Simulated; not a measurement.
Polymorphs of NaCl, each relaxed with plane-wave PAW r²SCAN:

A: rock salt (Fm-3m)
a = b = c = 5.608 Å, α = β = γ = 90.00°

```csv
atom,site,symmetry,x,y,z
Cl,4a,m-3m,0.0000,0.0000,0.0000
Na,4b,m-3m,0.5000,0.5000,0.5000
```

B: CsCl type (Pm-3m)
a = 3.461 Å, b = 3.461 Å, c = 3.461 Å, α = 90.00°, β = 90.00°, γ = 90.00°

```
atom  site  symmetry       x       y       z
----  ----  --------  ------  ------  ------
Na      1a      m-3m  0.0000  0.0000  0.0000
Cl      1b      m-3m  0.5000  0.5000  0.5000
```

C: anti-NiAs type (P6_3/mmc), with Cl on the Ni sites and Na on the As sites
a = b = 3.8600 Å, c = 7.0171 Å, α = β = 90.00°, γ = 120.00°

```json
[
 {"atom": "Na", "site": "2c", "symmetry": "-6m2", "x": "0.3333", "y": "0.6667", "z": "0.2500"},
 {"atom": "Cl", "site": "2a", "symmetry": "-3m.", "x": "0.0000", "y": "0.0000", "z": "0.0000"}
]
```

Task: Rank these by energy per atom at 0 K (lowest first), as r²SCAN gives it.

Result: A (+0 meV/atom), C (+68 meV/atom), B (+160 meV/atom)

Task: Give each one's gap.

Result: A 5.97 eV; B 4.91 eV; C 5.24 eV.

Not the usual ambient phase: B; C. Unstable at this level: B. All cells were relaxed under the symmetry of their starts (and spin orders); stability against distortions was not tested throughout.

Energies hold the estimated change up to a 700 eV cutoff; steps of a few meV lie near the error of the meshes.

Potentials: the later of the program's two PAW sets.
